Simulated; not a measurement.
# Migration: a Ge vacancy next to P started on a Ge site in diamond Ge, 63 atoms, charge +1

Level of theory: DFT, PBEsol, PAW, plane waves.

Command:

```sh
dft run in.yaml --threads 4 --pin off --max-ram 42750MiB --runs-dir r --events-out ev --progress --plain --backend cuda --devices 0, --max-vram 37GiB
```

The input less its lattice and atoms:

```yaml
crystal:
  symmetry: { detect: false }
kpoints:
  mp_grid: { grid: [1, 1, 1], shift: [0.25, 0.25, 0.25] }
hamiltonian:
  xc: pbesol
total_charge: 1
scf:
  occupations: { method: fermi_dirac, width: 0.01 }
neb:
  images: 5
  f_tol: 0.06
  max_iterations: 90
  relax_end_points: true
```

First end, relaxed:

```
Ge P
1.0
    11.35118    0.00000    0.00000
     0.00000   11.35118    0.00000
     0.00000    0.00000   11.35118
Ge P
62 1
Direct
  0.00087 0.00062 0.00100
  0.99904 0.99879 0.50145
  0.99905 0.50107 0.99914
  0.00065 0.49941 0.49978
  0.50131 0.99879 0.99914
  0.49966 0.00038 0.49977
  0.49965 0.49940 0.00073
  0.12532 0.12507 0.12547
  0.12514 0.12489 0.62606
  0.12511 0.62566 0.12527
  0.12464 0.62526 0.62567
  0.62590 0.12485 0.12525
  0.62548 0.12440 0.62566
  0.62546 0.62524 0.12481
  0.25086 0.25060 0.00044
  0.25224 0.25199 0.50159
  0.25262 0.74912 0.99908
  0.25437 0.74511 0.50089
  0.74937 0.25236 0.99908
  0.74540 0.25410 0.50090
  0.75138 0.75114 0.00089
  0.74407 0.74383 0.50964
  0.37511 0.37490 0.12628
  0.38504 0.38485 0.61043
  0.37404 0.87351 0.12673
  0.37896 0.87153 0.62465
  0.87377 0.37380 0.12671
  0.87178 0.37873 0.62466
  0.87554 0.87531 0.12639
  0.87389 0.87366 0.62656
  0.25086 0.00005 0.25101
  0.25262 0.99867 0.74951
  0.25218 0.50112 0.25234
  0.25442 0.50047 0.74545
  0.74936 0.99866 0.25275
  0.75139 0.00049 0.75157
  0.74537 0.50052 0.25455
  0.74407 0.50920 0.74423
  0.37509 0.12592 0.37529
  0.37404 0.12637 0.87386
  0.38482 0.61023 0.38505
  0.37893 0.62428 0.87190
  0.87378 0.12631 0.37415
  0.87554 0.12603 0.87570
  0.87177 0.62429 0.37913
  0.87388 0.62617 0.87403
  0.00031 0.25062 0.25099
  0.99891 0.25236 0.74951
  0.99890 0.74912 0.25274
  0.00073 0.75118 0.75157
  0.50131 0.25190 0.25229
  0.50072 0.25423 0.74542
  0.50074 0.74509 0.25459
  0.50944 0.74382 0.74421
  0.12618 0.37484 0.37528
  0.12660 0.37377 0.87388
  0.12657 0.87350 0.37417
  0.12629 0.87531 0.87571
  0.61063 0.38444 0.38488
  0.62453 0.37869 0.87191
  0.62454 0.87151 0.37912
  0.62639 0.87362 0.87403
  0.61275 0.61251 0.61293
```

The last end differs by the jump below and was relaxed too.

Atom 63 (P) jumps. The converged band:

```
image  path length (Å)  energy (eV)  x of the mover (Å)  y (Å)  z (Å)
    0             0.00        0.000               6.955  6.953  6.957
    1             0.39        0.089               6.811  6.808  6.812
    2             0.78        0.368               6.609  6.606  6.610
    3             1.18        0.568               6.388  6.385  6.389
    4             1.57        0.367               6.166  6.163  6.168
    5             1.96        0.088               5.964  5.961  5.966
    6             2.36        0.000               5.820  5.817  5.821
```

Highest image (3):

```
Ge P
1.0
    11.35118    0.00000    0.00000
     0.00000   11.35118    0.00000
     0.00000    0.00000   11.35118
Ge P
62 1
Direct
  0.00047 0.00022 0.00060
  0.99832 0.99807 0.50179
  0.99831 0.50141 0.99844
  0.00087 0.49939 0.49977
  0.50166 0.99805 0.99843
  0.49964 0.00062 0.49977
  0.49964 0.49939 0.00099
  0.12502 0.12477 0.12516
  0.12719 0.12694 0.62397
  0.12718 0.62358 0.12732
  0.12463 0.62561 0.62600
  0.62383 0.12692 0.12731
  0.62586 0.12438 0.62600
  0.62586 0.62561 0.12477
  0.25221 0.25196 0.00284
  0.25758 0.25733 0.50484
  0.25022 0.75146 0.99982
  0.25282 0.74812 0.50077
  0.75171 0.24998 0.99982
  0.74836 0.25258 0.50077
  0.74906 0.74881 0.99616
  0.73289 0.73265 0.50751
  0.37643 0.37619 0.12960
  0.39263 0.39239 0.61827
  0.37380 0.87502 0.12595
  0.37713 0.87243 0.62500
  0.87527 0.37355 0.12595
  0.87267 0.37689 0.62500
  0.87329 0.87304 0.12292
  0.86794 0.86770 0.62093
  0.25221 0.00246 0.25234
  0.25022 0.99943 0.75183
  0.25757 0.50445 0.25770
  0.25282 0.50038 0.74850
  0.75170 0.99944 0.25036
  0.74906 0.99578 0.74920
  0.74836 0.50039 0.25296
  0.73287 0.50711 0.73301
  0.37643 0.12923 0.37657
  0.37379 0.12557 0.87540
  0.39261 0.61789 0.39274
  0.37713 0.62462 0.87281
  0.87527 0.12557 0.37392
  0.87329 0.12255 0.87342
  0.87267 0.62462 0.37727
  0.86793 0.62055 0.86806
  0.00271 0.25197 0.25234
  0.99968 0.24998 0.75183
  0.99968 0.75146 0.25036
  0.99602 0.74882 0.74920
  0.50470 0.25731 0.25769
  0.50063 0.25258 0.74850
  0.50063 0.74812 0.25296
  0.50735 0.73261 0.73299
  0.12948 0.37618 0.37657
  0.12582 0.37354 0.87541
  0.12582 0.87502 0.37392
  0.12280 0.87304 0.87343
  0.61813 0.39234 0.39272
  0.62487 0.37688 0.87281
  0.62487 0.87243 0.37727
  0.62079 0.86766 0.86805
  0.56273 0.56248 0.56289
```

(1) What are the barriers forward and back?

Time: 80 s of wall time on one NVIDIA H100 with 4 processor threads, on a host shared with other runs; peak host memory 2.6 GiB.

Answers

(1) 0.568 eV forward and 0.568 eV back, at the single k point (¼, ¼, ¼) without its symmetry partners and without charge corrections. The one k point singles out an axis, so the ends can be distorted along it and jumps that symmetry makes equal can differ. This jump exchanges the vacancy with the impurity, which alone gives no long-range migration. 
